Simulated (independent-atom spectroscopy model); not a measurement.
# Li₂ThN₂: microprobe k-ratios

Material: Li₂ThN₂, density 6.939 g/cm³ (from a cell in the Crystallography Open Database). Simulated microprobe data: single-scattering Monte Carlo (8000 tracks, Dirac elastic cross sections, Joy-Luo stopping), k-ratios against notional pure-element standards, absorption on the way out, no fluorescence or Coster-Kronig feeding. H to Be give no line. Absorption of lines under 1 keV comes from tables that are poor there, so their k-ratios are uncertain by tens of per cent; lines near an edge of the matrix are ill-defined too.

Beam 20 keV at normal incidence, take-off angle 40°.

| line | mass share (%) | k-ratio | k / mass fraction | escaping fraction | mean depth (nm) |
| --- | --- | --- | --- | --- | --- |
| Th Mα | 84.7 | 0.798 | 0.94 | 0.78 | 390 |
| N Kα | 10.2 | 0.0656 | 0.64 | 0.19 | 440 |

Run: 0.95 s of CPU time on 1 thread of Intel(R) Xeon(R) Processor @ 2.60GHz (shared host), peak memory 0.87 GiB. The time includes the standards where they had not yet been cached.
